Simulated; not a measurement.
Al2O3 (corundum, R-3c) at seven volumes, the unnamed program at the PBEsol level (PAW), shape and atoms relaxed at each. One row is withheld.

```
V (Å³/atom)  P (GPa)  gap on the k-mesh (eV)
-----------  -------  ----------------------
7.789              ?                       ?
8.045          16.93                    6.79
8.302           7.83                    6.40
8.559           0.00                    6.04
8.816          -6.74                    5.69
9.072         -12.55                    5.35
9.329         -17.54                    5.01
```

**Question.** Fit the shown pressures and predict the withheld one.

**Answer.** P = (3/2)B₀(x^(7/2) − x^(5/2))[1 + (3/4)(B′ − 4)(x − 1)] with x = (V₀/V)^(2/3). Least squares on the six rows gives V₀ = 8.559 Å³/atom, B₀ = 242 GPa, B′ = 3.98. At V = 7.789, x = 1.0649 and P = 27.52 GPa. The run itself gave 27.52 GPa.

**Question.** Do the same for the gap.

**Answer.** A parabola in y = ln(V/V₀) gives E_g = 6.04 + (-12.0)y + (1)y² eV; at y = -0.0943 that is 7.18 eV. The run gave 7.20 eV.

The PBEsol relaxation kept the symmetry of its start.

Potentials: the earlier of the program's two PAW sets. The files were generated under PBE; for other functionals the program regenerates the frozen cores, and for LDA and PBEsol the local potential too.
